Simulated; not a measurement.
A sheet of MoTe₂ in the 1T′ form (distorted octahedral, not the semiconducting 2H form; bilayer, started shifted by a/2, P2/m in the vacuum cell, 12 atoms) is relaxed with plane-wave PAW PBE+D3(BJ). What in-plane lattice and thickness result?

a = 3.411 Å, b = 6.311 Å; 11.06 Å between the outermost nuclei.

Electronic character: metallic. Work function: 4.43 eV.

The layer was typed in or built on a layer type; whether it exists free-standing was not checked. The PBE+D3(BJ) relaxation kept the symmetry of its start; its stability against distortions is not shown here. No spin polarisation was allowed. Spin–orbit coupling is left out wherever it is not named.

Potentials: the later of the program's two PAW sets.
